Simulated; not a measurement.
KBr:
```xyz
2
Lattice="0.0000 3.3044 3.3044 3.3044 0.0000 3.3044 3.3044 3.3044 0.0000" Properties=species:S:1:pos:R:3 pbc="T T T"
K      0.0000     0.0000     0.0000
Br     3.3044     3.3044     3.3044
```

This is the r²SCAN-relaxed structure.

Task: All from the unnamed program at the r²SCAN level (PAW), unless another level is named. Estimate the Born charges (a third of the trace).

Result: K +1.11, Br -1.11 e.

Task: What about the static dielectric constant ε0 (ions relaxed, cell fixed)?

Result: 4.81.

Task: What about the electronic dielectric constant ε∞ (DFPT)?

Result: 2.44.

Task: Give the Bader charges.

Result: K +0.84, Br -0.84 e.

Space group Fm-3m (rock salt). Symmetry was held in the r²SCAN relaxation; phonons on a q-mesh show no instability. Spin–orbit coupling is left out wherever it is not named.

Potentials: the later of the program's two PAW sets.
